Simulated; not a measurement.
CaSe:
```
CELL_PARAMETERS angstrom
      4.89841     0.00000     0.00000
     -2.44921     4.24215     0.00000
      0.00000     0.00000    33.00000
ATOMIC_POSITIONS crystal
  Ca 0.33333 0.66667 0.45967
  Se 0.66667 0.33333 0.45190
  Se 0.33333 0.66667 0.54810
  Ca 0.66667 0.33333 0.54033
```
Free-standing layer in the xy plane with vacuum along z and no interaction between images.

Relaxed with PBE. Special points in fractions of this cell's reciprocal vectors: Γ (0.000, 0.000, 0.000); M (0.500, 0.000, 0.000); K (0.333, 0.333, 0.000).

Problem. List the band energies nearest the valence-band maximum at these points for plane-wave PAW PBE.

Solution. In eV from the valence-band maximum; about four levels below and three above (degenerate sets whole), none deeper than 8.9 eV; points with the same levels are listed once.

```
k                          below           above
-  -----------------------------  --------------
Γ  -0.57 -0.57 -0.45 -0.45 -0.09  3.37 4.51 4.64
M        -0.44 -0.22 -0.15 -0.09  3.90 4.28 4.52
K        -0.88 -0.33 -0.11 -0.11  3.51 3.94 4.60
```

Space group P-3m1. The layer was typed in or built on a layer type; whether it exists free-standing was not checked. The cell was relaxed with PBE under the symmetry of its start; whether a distortion lowers the energy is not shown. Scalar-relativistic: spin–orbit coupling is off unless named, which matters more the heavier the elements.

Potentials: the later of the program's two PAW sets.
